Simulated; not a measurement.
A starting guess for SnTe:

```yaml
crystal:
  lattice:
    - [0.00000, 3.08120, 3.08120]
    - [3.08120, 0.00000, 3.08120]
    - [3.08120, 3.08120, 0.00000]
  atoms:
    - { symbol: Te, position: [0.00000, 0.00000, 0.00000] }
    - { symbol: Sn, position: [0.50000, 0.50000, 0.50000] }
```

What pressure does r²SCAN in a plane-wave PAW code find here?

5.4 GPa.

Cell and atoms are relaxed under the start's symmetry. What changes?

The volume grows by 10.5 % and the energy changes by -47 meV/atom; space group Fm-3m. Structure at the end of this first relaxation, on a coarse k-mesh:
```yaml
crystal:
  lattice:
    - [0.00000, 3.18504, 3.18504]
    - [3.18504, 0.00000, 3.18504]
    - [3.18504, 3.18504, 0.00000]
  atoms:
    - { symbol: Te, position: [0.00000, 0.00000, 0.00000] }
    - { symbol: Sn, position: [0.50000, 0.50000, 0.50000] }
```

Symmetry was held in the r²SCAN relaxation. Scalar-relativistic: spin–orbit coupling is off unless named, which matters more the heavier the elements.

Potentials: the later of the program's two PAW sets.
